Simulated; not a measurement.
ZnO:
```xyz
4
Lattice="3.2497 0.0000 0.0000 -1.6248 2.8143 0.0000 0.0000 0.0000 5.2221" Properties=species:S:1:pos:R:3 pbc="T T T"
Zn     1.6248     0.9381     2.6106
Zn     0.0000     1.8762     5.2217
O      1.6248     0.9381     4.5975
O      0.0000     1.8762     1.9864
```

Relaxed with HSE06.

Q: Give charges and volumes of the independent atoms from Bader basins, HSE06 in a plane-wave PAW code.

A: 

```csv
atom,Bader charge (e),Bader volume (Å³)
Zn1,+1.30,10.5
O3,-1.30,13.4
```

Space group P6_3mc (wurtzite). The cell was relaxed with HSE06 under the symmetry of its start.

Potentials: the earlier of the program's two PAW sets. The files were generated under PBE; for other functionals the program regenerates the frozen cores, and for LDA and PBEsol the local potential too.
